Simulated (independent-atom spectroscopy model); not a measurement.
Calculated: specular X-ray reflectivity by Parratt recursion with Névot-Croce roughness and Henke factors; no beam divergence or background; θ is the grazing angle of incidence, not 2θ. Photon energy 10000 eV (λ = 1.2398 Å).

Problem. A film of La lies on GaN (density 6.15 g/cm³, roughness 0.61 nm). What thickness, density and surface roughness give this curve?

```tsv
θ (°)	log₁₀ R
0.07	-0.03
0.09	-0.04
0.11	-0.05
0.13	-0.06
0.15	-0.08
0.17	-0.09
0.19	-0.12
0.21	-0.15
0.23	-0.21
0.25	-0.36
0.27	-0.64
0.29	-0.96
0.31	-1.12
0.33	-1.40
0.35	-1.52
0.37	-1.60
0.39	-1.82
0.41	-1.98
0.43	-2.00
0.45	-2.09
0.47	-2.30
0.49	-2.41
0.51	-2.40
0.53	-2.48
0.55	-2.68
0.57	-2.79
0.59	-2.76
0.61	-2.81
0.63	-2.98
0.65	-3.13
0.67	-3.11
0.69	-3.11
0.71	-3.24
0.73	-3.44
0.75	-3.46
0.77	-3.41
0.79	-3.48
0.81	-3.68
0.83	-3.79
0.85	-3.73
0.87	-3.73
0.89	-3.88
0.91	-4.08
0.93	-4.07
0.95	-4.01
0.97	-4.08
0.99	-4.29
1.01	-4.41
1.03	-4.33
1.05	-4.31
1.07	-4.46
1.09	-4.68
1.11	-4.68
1.13	-4.59
1.15	-4.65
1.17	-4.86
1.19	-5.03
1.21	-4.94
1.23	-4.88
1.25	-5.02
```

Solution. The curve was made with thickness 37.8 nm, density 5.82 g/cm³ and roughness 0.74 nm. In a fit the fringe spacing fixes the thickness, the fringe contrast the density (the film is lighter than the substrate, whose critical angle can dominate), and the decay at high angle the roughness. Three successive clear minima on this grid, from 1.01° to 1.19°, give λ/(2Δsin θ) ≈ 39 nm without a refraction correction.
